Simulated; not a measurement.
AuBr:
```
AuBr
1.0
   -3.57989     3.57989     4.59901
    3.57989    -3.57989     4.59901
    3.57989     3.57989    -4.59901
Au Br
4 4
Direct
  0.87500   0.12500   0.75000
  0.87500   0.62500   0.75000
  0.37500   0.12500   0.25000
  0.87500   0.12500   0.25000
  0.30288   0.30288   0.00000
  0.05288   0.55288   0.50000
  0.44712   0.94712   0.50000
  0.69712   0.69712   0.00000
```

Relaxed with r²SCAN.

Task: Give charges and volumes of the independent atoms from Bader basins, with the unnamed program at the r²SCAN level (PAW).

Result: 

```tsv
atom	Bader charge (e)	Bader volume (Å³)
Au1	+0.20	27.0
Br5	-0.20	32.0
```

Space group I4_1/amd. The workflow started from an entry of the Crystallography Open Database (COD), which files this formula under 2 space groups. Its standing as an ambient phase is unchecked. The cell was relaxed with r²SCAN under the symmetry of its start; its stability against distortions is not shown here. Scalar-relativistic: spin–orbit coupling is off unless named, which matters more the heavier the elements.

Potentials: the later of the program's two PAW sets.
